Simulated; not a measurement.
Problem. Each is relaxed and computed with plane-wave PAW PBEsol. Which is the only metal?
A. BAs, P6_422 (B on 3c, As on 3d)
B. BIr, CsCl type
C. AlBN2, chalcopyrite
D. B4C, R-3m (B on 18h, B on 18h, C on 6c, C on 3b)

Solution. B, BIr, CsCl type. BIr: metal; AlBN2: gap 2.69 eV (direct); B4C: gap 1.46 eV (indirect); BAs: gap 0.31 eV (indirect). Constructed cells (a structure type filled with these elements, in neither database checked): BIr, CsCl type. Typed or built starts, not in the databases checked: AlBN2, chalcopyrite; BAs, P6_422 (B on 3c, As on 3d). Not the usual ambient phase: BAs, P6_422 (B on 3c, As on 3d). Standing as an ambient phase not checked: B4C, R-3m (B on 18h, B on 18h, C on 6c, C on 3b). Unstable at this level: BIr, CsCl type. All cells were relaxed under the symmetry of their starts (and spin orders); stability against distortions was not tested throughout. Rows with no word on spin ran without spin polarisation. Spin–orbit coupling is left out wherever it is not named.

Potentials: the earlier of the program's two PAW sets. The files were generated under PBE; for other functionals the program regenerates the frozen cores, and for LDA and PBEsol the local potential too.
